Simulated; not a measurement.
Input, command and steps of a relaxation.

```yaml
crystal:
  lattice:
    - [6.587633438, 0.0, 0.0]
    - [-3.293816719, 5.7050579081, 0.0]
    - [0.0, 0.0, 5.2875922552]
  atoms:
    - { symbol: Ca, position: [0.833, 0.666, 0.25] }
    - { symbol: Ca, position: [0.167, 0.833, 0.75] }
    - { symbol: Ca, position: [0.334, 0.167, 0.25] }
    - { symbol: Ca, position: [0.167, 0.334, 0.75] }
    - { symbol: Ca, position: [0.833, 0.167, 0.25] }
    - { symbol: Ca, position: [0.666, 0.833, 0.75] }
    - { symbol: Os, position: [0.3333333333, 0.6666666667, 0.25] }
    - { symbol: Os, position: [0.6666666667, 0.3333333333, 0.75] }
basis:
  ecutwfc: 420
kpoints:
  mp_grid: { grid: [3, 3, 4] }
hamiltonian:
  xc: pbe
scf:
  occupations: { method: gaussian, width: 0.1 }
  lower_state_search: "off"
output:
  forces: true
  stress: true
  eigenvalues: true
relax:
  adjacent_minimum: "off"
  f_tol: 0.04
  max_steps: 70
  cell: { stress_tol: 0.4 }
```

```bash
dft run input.yaml --threads 1 --pin off --max-ram 2560MiB --backend cpu --events-out ev --progress --plain --runs-dir out
```

Computed with DFT PBE, scalar-relativistic, plane waves, PAW.

Of 6 frames 6 are shown, positions in Å and forces in eV/Å; the SCF threshold varies from step to step. Steps run on the plane waves of an earlier cell, with a Pulay correction in the pressure. The basis is chosen afresh for the last frame, the zero of the energies, and at times for earlier ones too; energy and pressure step there, also at an unchanged geometry.

```xyz
8
Lattice="6.5876 0.0000 0.0000 -3.2938 5.7051 0.0000 0.0000 0.0000 5.2876" Properties=species:S:1:pos:R:3:forces:R:3 pbc="T T T" step=1 free_energy_over_end_meV_per_atom=108.44 pressure_GPa=1.79
Ca    3.2938    3.7996    1.3219    0.0000   -1.5490    0.0000
Ca   -1.6436    4.7523    3.9657    1.3414   -0.7745    0.0000
Ca    1.6502    0.9527    1.3219    1.3414    0.7745    0.0000
Ca    0.0000    1.9055    3.9657    0.0000    1.5490    0.0000
Ca    4.9374    0.9527    1.3219   -1.3414    0.7745    0.0000
Ca    1.6436    4.7523    3.9657   -1.3414   -0.7745    0.0000
Os    0.0000    3.8034    1.3219    0.0000    0.0000    0.0000
Os    3.2938    1.9017    3.9657    0.0000    0.0000    0.0000
8
Lattice="6.6425 0.0000 0.0000 -3.3212 5.7526 0.0000 0.0000 0.0000 5.3445" Properties=species:S:1:pos:R:3:forces:R:3 pbc="T T T" step=2 free_energy_over_end_meV_per_atom=38.85 pressure_GPa=0.99
Ca    3.3212    3.6346    1.3361    0.0000    0.7489    0.0000
Ca   -1.4870    4.6936    4.0084   -0.6486    0.3745    0.0000
Ca    1.8342    1.0590    1.3361   -0.6486   -0.3745    0.0000
Ca    0.0000    2.1180    4.0084    0.0000   -0.7489    0.0000
Ca    4.8083    1.0590    1.3361    0.6486   -0.3745    0.0000
Ca    1.4870    4.6936    4.0084    0.6486    0.3745    0.0000
Os    0.0000    3.8350    1.3361    0.0000    0.0000    0.0000
Os    3.3212    1.9175    4.0084    0.0000    0.0000    0.0000
8
Lattice="6.7796 0.0000 0.0000 -3.3898 5.8713 0.0000 0.0000 0.0000 5.2101" Properties=species:S:1:pos:R:3:forces:R:3 pbc="T T T" step=3 free_energy_over_end_meV_per_atom=7.10 pressure_GPa=0.14
Ca    3.3898    3.7568    1.3025    0.0000   -0.0677    0.0000
Ca   -1.5586    4.8141    3.9075    0.0586   -0.0338    0.0000
Ca    1.8312    1.0572    1.3025    0.0586    0.0338    0.0000
Ca    0.0000    2.1145    3.9075    0.0000    0.0677    0.0000
Ca    4.9484    1.0572    1.3025   -0.0586    0.0338    0.0000
Ca    1.5586    4.8141    3.9075   -0.0586   -0.0338    0.0000
Os    0.0000    3.9142    1.3025    0.0000    0.0000    0.0000
Os    3.3898    1.9571    3.9075    0.0000    0.0000    0.0000
8
Lattice="6.8748 0.0000 0.0000 -3.4374 5.9537 0.0000 0.0000 0.0000 5.0789" Properties=species:S:1:pos:R:3:forces:R:3 pbc="T T T" step=4 free_energy_over_end_meV_per_atom=1.31 pressure_GPa=0.26
Ca    3.4374    3.7938    1.2697    0.0000   -0.0726    0.0000
Ca   -1.5669    4.8738    3.8092    0.0629   -0.0363    0.0000
Ca    1.8705    1.0799    1.2697    0.0629    0.0363    0.0000
Ca    0.0000    2.1599    3.8092    0.0000    0.0726    0.0000
Ca    5.0042    1.0799    1.2697   -0.0629    0.0363    0.0000
Ca    1.5669    4.8738    3.8092   -0.0629   -0.0363    0.0000
Os    0.0000    3.9692    1.2697    0.0000    0.0000    0.0000
Os    3.4374    1.9846    3.8092    0.0000    0.0000    0.0000
8
Lattice="6.9419 0.0000 0.0000 -3.4709 6.0119 0.0000 0.0000 0.0000 5.0292" Properties=species:S:1:pos:R:3:forces:R:3 pbc="T T T" step=5 free_energy_over_end_meV_per_atom=0.14 pressure_GPa=0.04
Ca    3.4709    3.8160    1.2573    0.0000   -0.0133    0.0000
Ca   -1.5693    4.9139    3.7719    0.0115   -0.0066    0.0000
Ca    1.9017    1.0979    1.2573    0.0115    0.0066    0.0000
Ca    0.0000    2.1959    3.7719    0.0000    0.0133    0.0000
Ca    5.0402    1.0979    1.2573   -0.0115    0.0066    0.0000
Ca    1.5693    4.9139    3.7719   -0.0115   -0.0066    0.0000
Os    0.0000    4.0079    1.2573    0.0000    0.0000    0.0000
Os    3.4709    2.0040    3.7719    0.0000    0.0000    0.0000
8
Lattice="6.9419 0.0000 0.0000 -3.4709 6.0119 0.0000 0.0000 0.0000 5.0292" Properties=species:S:1:pos:R:3:forces:R:3 pbc="T T T" step=6 free_energy_over_end_meV_per_atom=0.00 pressure_GPa=0.05
Ca    3.4709    3.8160    1.2573    0.0000   -0.0133    0.0000
Ca   -1.5693    4.9139    3.7719    0.0115   -0.0067    0.0000
Ca    1.9017    1.0979    1.2573    0.0115    0.0067    0.0000
Ca    0.0000    2.1959    3.7719    0.0000    0.0133    0.0000
Ca    5.0402    1.0979    1.2573   -0.0115    0.0067    0.0000
Ca    1.5693    4.9139    3.7719   -0.0115   -0.0067    0.0000
Os    0.0000    4.0079    1.2573    0.0000    0.0000    0.0000
Os    3.4709    2.0040    3.7719    0.0000    0.0000    0.0000
```

The start puts this composition into another compound's structure type, which needn't suit it. At the end the space group is P6_3/mmc (tolerance 0.05 Å).

The run took 39 s on 1 thread of Arm Neoverse V1 (shared host), peak memory 0.46 GiB.

The k mesh is coarse. Spin–orbit coupling is left out, which can shift energies with elements as heavy as these.